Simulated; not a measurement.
**Kick test of a cell of Zr₃TiO₈**

The structure comes from a generated guess, relaxed at this level; another structure or a mixture of phases may lie lower.

Method: DFT PBE, scalar-relativistic, plane waves, PAW. Cutoff 420 eV; k points 8×8×4 on the computed 12-atom cell (Γ-centred); Gaussian smearing, width 0.02 eV; no spin polarisation.

The cell below (12 atoms, space group P-4m2 (No. 115)) is relaxed within its symmetry.

```cif
data_structure
_symmetry_space_group_name_H-M 'P 1'
_symmetry_Int_Tables_number 1
_cell_length_a 3.5697
_cell_length_b 3.5697
_cell_length_c 10.5567
_cell_angle_alpha 90.000
_cell_angle_beta 90.000
_cell_angle_gamma 90.000
_cell_volume 134.52
loop_
_atom_site_label
_atom_site_type_symbol
_atom_site_fract_x
_atom_site_fract_y
_atom_site_fract_z
_atom_site_occupancy
Zr1 Zr 0.00000 0.00000 0.00000 1
Zr2 Zr 0.50000 0.50000 0.25389 1
Zr3 Zr 0.50000 0.50000 0.74611 1
Ti1 Ti 0.00000 0.00000 0.50000 1
O1 O 0.00000 0.50000 0.15816 1
O2 O 0.00000 0.50000 0.65225 1
O3 O 0.00000 0.50000 0.41683 1
O4 O 0.00000 0.50000 0.90412 1
O5 O 0.50000 0.00000 0.34775 1
O6 O 0.50000 0.00000 0.84184 1
O7 O 0.50000 0.00000 0.09588 1
O8 O 0.50000 0.00000 0.58317 1
```

For the test it was strained at random (σ = 1.5 % a component), the atoms were moved at random (σ = 0.05 Å), and all was relaxed again on a coarse 4×4×2 mesh (in the run’s order of axes) with 0.10 eV smearing, with no symmetry imposed.

Question: What happens?

Answer: It doesn't return. The energy falls by 80 meV/atom on that mesh, the volume changes by 24.2 %, and the end has space group P1 (No. 1) at a loose tolerance. Relaxed again on a 6×6×4 mesh with 0.02 eV smearing, the new structure lies 80 meV/atom below the first (mesh in the axes of the run's cell; the cell below is made exact in the group named). Space group C2 (No. 5), monoclinic, a = 5.648 Å, b = 5.660 Å, c = 10.455 Å, β = 90.3°. Zr on a site of symmetry 2 has 6 O at 2.07–2.17 Å; Zr on a site of symmetry 1 is surrounded by 6 O at 2.06–2.18 Å and 2 Ti at 3.12–3.30 Å; around Ti lie 2 O at 1.86 Å, 2 O at 1.98 Å, 2 O at 2.21 Å and 4 Zr at 3.12–3.30 Å; around O on its first site lie 3 Zr at 2.07–2.17 Å; 3 more sites not described.

```cif
data_structure
_symmetry_space_group_name_H-M 'P 1'
_symmetry_Int_Tables_number 1
_cell_length_a 3.9982
_cell_length_b 3.9982
_cell_length_c 10.4550
_cell_angle_alpha 90.219
_cell_angle_beta 90.219
_cell_angle_gamma 90.121
_cell_volume 167.12
loop_
_atom_site_label
_atom_site_type_symbol
_atom_site_fract_x
_atom_site_fract_y
_atom_site_fract_z
_atom_site_occupancy
Zr1 Zr 0.74533 0.25467 0.00000 1
Zr2 Zr 0.74924 0.75909 0.26067 1
Zr3 Zr 0.24091 0.25076 0.73933 1
Ti1 Ti 0.28858 0.71142 0.50000 1
O1 O 0.74740 0.25715 0.20781 1
O2 O 0.24965 0.75176 0.68816 1
O3 O 0.74378 0.74228 0.46691 1
O4 O 0.24570 0.25456 0.94775 1
O5 O 0.24824 0.75035 0.31184 1
O6 O 0.74285 0.25260 0.79219 1
O7 O 0.74544 0.75430 0.05225 1
O8 O 0.25772 0.25622 0.53309 1
```

Wall times with 12 atoms in the input, where recorded: PBE single point, 2 s; PBE cell relaxation (3 runs), 34 s to 3.1 min each. They ran on 4 threads of Arm Neoverse V2. Launch command: `dft run input.yaml --threads 4 --pin off --max-ram 8192MiB --backend cpu --events-out ev --progress --plain --runs-dir out`. Each time covers all that its run computed. The hosts were shared, so the times are rough. The program was a development build.
